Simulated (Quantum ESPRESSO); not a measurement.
## Band energies of WSe2 monolayer

```
WSe2
1.0
    3.28659     0.00000     0.00000
   -1.64329     2.84627     0.00000
    0.00000     0.00000    16.30000
Se W
2 1
Direct
  0.33333   0.66667   0.89661
  0.33333   0.66667   0.10339
  0.66667   0.33333   0.00000
```

PBE (stringent potentials; Quantum ESPRESSO, PseudoDojo norm-conserving, 104 Ry, without SOC); path ΓMKΓ; energies in eV from the valence-band maximum.

```csv
k (1/Å),point,band 27,band 28,band 29,band 30,band 31,band 32,band 33,band 34
0.00,Γ,-2.29,-2.27,-1.17,-1.17,-0.43,2.98,2.98,3.13
0.22,,-2.57,-2.15,-1.42,-1.17,-0.47,2.54,2.68,2.94
0.44,,-3.24,-1.95,-1.76,-1.49,-0.74,1.95,2.57,2.60
0.66,,-4.10,-2.48,-1.92,-1.30,-1.18,2.00,2.33,3.05
0.88,,-4.27,-2.83,-2.15,-1.21,-0.98,2.38,2.44,3.54
1.10,M,-4.20,-2.96,-2.22,-1.02,-0.87,2.47,2.80,3.71
1.21,,-4.18,-3.02,-2.20,-1.42,-0.66,2.46,2.83,3.80
1.42,,-4.08,-3.27,-2.71,-2.22,-0.37,2.23,3.08,3.32
1.63,,-4.21,-3.70,-3.35,-2.37,-0.08,1.78,2.82,3.43
1.74,K,-4.38,-3.75,-3.34,-2.41,0.00,1.67,2.77,3.52
1.84,,-4.23,-3.73,-3.36,-2.36,-0.08,1.77,2.80,3.42
2.13,,-4.16,-3.48,-2.89,-1.81,-0.61,1.95,2.76,2.89
2.33,,-3.90,-3.30,-2.13,-1.42,-0.77,1.65,2.53,2.66
2.53,,-3.25,-2.59,-1.82,-1.19,-0.76,1.82,2.45,2.45
2.72,,-2.74,-2.05,-1.70,-1.12,-0.52,2.30,2.54,2.79
3.02,Γ,-2.29,-2.27,-1.17,-1.17,-0.43,2.98,2.98,3.13
```

The PBE gap is indirect, 1.65 eV, from K to 46 % of the way from K to Γ; the smallest direct gap is 1.67 eV. The valence-band maximum lies 5.04 eV below the vacuum level.

Without spin-orbit coupling, band edges of such heavy elements can be off by tenths of an eV.

Geometry relaxed with PBE+D3(BJ).
